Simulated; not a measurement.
NbGa3 in space group I4/mmm (No. 139; Nb on 2a, Ga on 2b, Ga on 4d), r²SCAN (plane waves, PAW), all energies at zero smearing, with the estimated change up to a 700 eV cutoff added, with one set of potentials and settings (totals compare only within such a set). Cell of 4 atoms (1 Nb, 3 Ga): -15935.831 eV.

```tsv
element	reference phase	E (eV/atom)
Nb	Im-3m, 1 atoms in the cell	-4563.6321
Ga	Cmce, 4 atoms in the cell	-3790.2689
```

Formation energy per atom, worked out: (-15935.831 − 1×(-4563.6321) − 3×(-3790.2689))/4 = -0.348 eV/atom (-34 kJ per mol of atoms), at 0 K, without zero-point energy or fitted corrections.

The workflow started from a Materials Project entry (that database holds measured and hypothetical structures alike); the Crystallography Open Database files this formula in space group No. 139, but the cells were not matched. Its standing as an ambient phase is unchecked. The cell was relaxed with r²SCAN under the symmetry of its start; whether a distortion lowers the energy is not shown. The run is not spin-polarised. The references are the lowest solids computed at this level, not always the standard phases.

Potentials: the later of the program's two PAW sets.
